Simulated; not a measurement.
The start is a generated cell, GaCo placed in the AFLOW prototype AB_tI8_141_a_b ("40", as in NbP). Cell shape, volume and atoms are optimised at zero target pressure with PBEsol (plane waves to 420 eV, PAW, scalar-relativistic). The first steps use a coarse 15×15×15 k-mesh.

The start:
```
GaCo
1.0
   -1.54227     1.54227     5.27850
    1.54227    -1.54227     5.27850
    1.54227     1.54227    -5.27850
Co Ga
2 2
Direct
  0.75000   0.25000   0.50000
  0.00000   0.00000   0.00000
  0.50000   0.50000   0.00000
  0.25000   0.75000   0.50000
```
Spin-polarised start, with parallel moments on Co.

* **Initial pressure**: +19.9 GPa (positive: the cell is compressed)
* **Outcome**: The space group stays I4₁/amd (No. 141) (the run could not lower it), with 4 atoms in the primitive magnetic cell
* **Energy released**: 0.56 eV/atom
* **Volume change**: -5.3 %, from 12.56 to 11.89 Å³/atom
* **Shortest distances (start → end)**: The closest pairs of elements (up to four, under 3.6 Å), start → end: Co–Ga 2.18 → 2.45 Å; Co–Co 3.06 → 2.63 Å; Ga–Ga 3.06 → 2.63 Å
* **Moments at the end**: net 0.40 μB/atom, ferromagnetic
* **Optimiser moves**: 15

The end point of the relaxation:

Space group I4₁/amd, origin choice 1 (No. 141); a = 3.470 Å, b = 3.470 Å, c = 7.901 Å, α = 90.00°, β = 90.00°, γ = 90.00°

```csv
atom,site,symmetry,x,y,z
Co,4a,-4m2,0.0000,0.0000,0.0000
Ga,4b,-4m2,0.0000,0.0000,0.5000
```
(The calculation used a cell of 4 atoms; values per cell refer to that cell.)

Final values are on a 18×18×18 k-mesh of the relaxed cell. Spin state reached: ferromagnetic (net 0.40 μB/atom), from parallel starting moments; other spin orders were not run from this start.

The run could not lose the symmetry of its start: the end is stationary, and may be a saddle point rather than a minimum.

All atoms sit on sites fixed by symmetry, so only the cell could relax.

The relaxed structure here is a generated cell of GaCo: the first start was made by placing the elements on the sites of a structure type, and the end was not matched to a known phase here, so it may be hypothetical.
